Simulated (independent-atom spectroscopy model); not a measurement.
Model calculation of the angle-resolved photoelectron peak ratio of a uniform film on a substrate, with effective attenuation lengths from TPP-2M inelastic mean free paths (nominal band gaps) corrected for elastic scattering by the single-scattering albedo, Dirac-Hartree-Slater cross sections, magic-angle geometry in the dipole approximation. Angles are from the surface normal. Film ZnSe (4.94 g/cm³) on SiO₂ (2.2 g/cm³), photon energy 9251.7 eV, peaks Se 2s (film) and Si 1s (substrate).

Attenuation lengths: 9.68 nm for the film peak in the film, 9.47 nm for the substrate peak in the film and 15.2 nm in the substrate.

Problem. The model is R = R∞·[1 − exp(−d/(L_f cos θ))]/exp(−d/(L_s cos θ)), with L_f and L_s the lengths of the film and substrate peaks in the film, and R∞ = 0.9416 the ratio of the two bulk signals. How thick is the film?

```
emission angle (°)  film/substrate ratio
                 0                 0.627
                10                 0.640
                20                 0.680
                30                 0.757
                40                 0.894
                45                  1.00
                50                  1.15
                55                  1.36
```

Solution. d = 4.9 nm. At normal emission 1 − exp(−d/L_f) = 0.397 and exp(−d/L_s) = 0.596, which gives R ≈ 0.627.
